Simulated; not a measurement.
Starting cell, P (space group R-3m):

```
CELL_PARAMETERS angstrom
      3.42805     1.97918     5.82947
      0.00000     1.97918     5.82947
      1.71402    -0.98959     5.82947
ATOMIC_POSITIONS crystal
  P  0.88313 0.23375 0.23375
  P  0.38313 0.23375 0.23375
  P  0.61687 0.76625 0.76625
  P  0.11687 0.76625 0.76625
```

The atoms are displaced by Q × the pattern below (from a DFPT mode at T = (0.5, 0.5, 0.5), largest move 1; Q in Å), at fixed cell. It is one choice among 2 degenerate patterns. (q is in reciprocal vectors of the primitive cell; the cell shown is doubled to hold the pattern.)

| atom | x | y | z |
|---|---|---|---|
| P1 | 0.000 | 1.000 | 0.000 |
| P2 | 0.000 | -1.000 | 0.000 |
| P3 | 0.000 | -1.000 | 0.000 |
| P4 | 0.000 | 1.000 | 0.000 |

The numbers are results of LDA (plane waves to 420 eV, PAW, scalar-relativistic), not measurements. k mesh 16×16×16 (Γ-centred), Fermi-Dirac smearing 0.05 eV. E stands for the smeared free energy. Stress and pressure are positive under compression. With partly filled bands, energies and forces of such displacements shift with the k mesh and the smearing. P was relaxed with its symmetry unable to fall. This structure of P comes from the Materials Project and wasn't matched to a measured cell, so whether it has been observed is unchecked; the measured ambient cells at hand have space group No. 13 or 64. ΔE is measured from the undisplaced structure.

| Q (Å) | P (GPa) | ΔE (eV/cell) |
|---|---|---|
| -0.280 | 14.4 | 2.163 |
| -0.233 | 9.3 | 1.508 |
| -0.187 | 5.5 | 0.971 |
| -0.140 | 2.8 | [?] |
| -0.093 | 1.1 | [?] |
| -0.047 | 0.2 | 0.061 |
| 0.000 | 0.0 | 0.000 |
| 0.047 | 0.2 | 0.061 |
| 0.093 | 1.1 | [?] |
| 0.140 | 2.8 | [?] |
| 0.187 | 5.5 | 0.971 |
| 0.233 | 9.3 | 1.508 |
| 0.280 | 14.4 | 2.163 |

Problem. What belongs in the gaps?

Solution. 
- -0.140, ΔE (eV/cell): 0.548
- -0.093, ΔE (eV/cell): 0.244
- 0.093, ΔE (eV/cell): 0.244
- 0.140, ΔE (eV/cell): 0.548

(A displaced cell: forces are minus the slopes of the energy, force constants its curvatures, and phonons follow from these.)
